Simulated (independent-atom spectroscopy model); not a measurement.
Core-loss edges of MgVCrP₂O₈F₂

Material: MgVCrP₂O₈F₂, density 3.236 g/cm³ (from a DFT-relaxed cell). Simulated for a thin specimen: atoms × partial cross section (first Born approximation, Dirac-Hartree-Slater continuum), single scattering, no white lines or giant resonances. The tabulated P 2p energy lies about 5 eV above that of elemental phosphorus, near the values of phosphates. Listed are K, p, d and f edges from 35 to 3200 eV; where a pair is split by more than 0.35 of the window only the lower edge is given, and overlap of windows is ignored.

Conditions: 80 keV beam, collection semi-angle 50 mrad, window 200 eV.

```csv
edge (eV),assignment,relative intensity,cross section (b)
37,"V M2,3",45.0,188000
42,"Cr M2,3",44.8,187000
49,"Mg L2,3",100.0,417000
135,"P L2,3",75.2,157000
512,"V L2,3",4.3,18100
532,O K,9.8,5100
574,"Cr L2,3",3.7,15200
685,F K,1.5,3120
1303,Mg K,0.18,769
2146,P K,0.10,218
```

Question: How do the shares of the listed intensity compare with the atomic fractions?

Answer: Mg: 35.2 % of the intensity, 6.7 % of the atoms; P: 26.5 % of the intensity, 13.3 % of the atoms; V: 17.3 % of the intensity, 6.7 % of the atoms; Cr: 17.0 % of the intensity, 6.7 % of the atoms; O: 3.4 % of the intensity, 53.3 % of the atoms; F: 0.5 % of the intensity, 13.3 % of the atoms. Partial cross sections fall steeply with edge energy.
